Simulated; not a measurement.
Ta$_{2}$CH$_{2}$O$_{2}$:
```
CELL_PARAMETERS angstrom
      3.18307     0.00000     0.00000
     -1.59154     2.75662     0.00000
      0.00000     0.00000    40.00000
ATOMIC_POSITIONS crystal
  H  0.33333 0.66667 0.41429
  O  0.33333 0.66667 0.43851
  Ta 0.66667 0.33333 0.47239
  C  0.00000 0.00000 0.50000
  Ta 0.33333 0.66667 0.52761
  O  0.66667 0.33333 0.56149
  H  0.66667 0.33333 0.58571
```
The layer is periodic in x and y and isolated along z.

Relaxed with r²SCAN+D4.

Problem. Tabulate the total density of states from DFT-r²SCAN+D4 with PAW potentials.

Solution. States/eV per cell of 7 atoms, means over 0.25 eV bins, energy of the bin centre from the Fermi level.

```csv
E (eV),total
-7.85,2.25
-7.60,2.04
-7.35,3.08
-7.10,9.18
-6.85,4.03
-6.60,2.17
-6.35,5.74
-6.10,3.80
-5.85,2.70
-5.60,3.05
-5.35,5.17
-5.10,2.14
-4.85,0.71
-4.60,0.09
-4.35,0.03
-4.10,0.45
-3.85,0.55
-3.60,0.63
-3.35,0.71
-3.10,0.78
-2.85,0.87
-2.60,1.02
-2.35,1.23
-2.10,0.75
-1.85,0.54
-1.60,0.84
-1.35,1.35
-1.10,1.01
-0.85,1.08
-0.60,1.29
-0.35,1.16
-0.10,1.88
0.15,1.82
0.40,1.74
0.65,1.73
0.90,1.77
1.15,1.97
1.40,2.99
1.65,6.02
1.90,6.59
2.15,4.26
2.40,5.16
```

Space group P-3m1 (M2XT2 MXene (fcc sites)-type). The layer was typed in or built on a layer type; whether it exists free-standing was not checked. The r²SCAN+D4 relaxation kept the symmetry of its start; whether a distortion lowers the energy is not shown. The run is not spin-polarised. Scalar-relativistic: spin–orbit coupling is off unless named, which matters more the heavier the elements.

Potentials: the later of the program's two PAW sets.
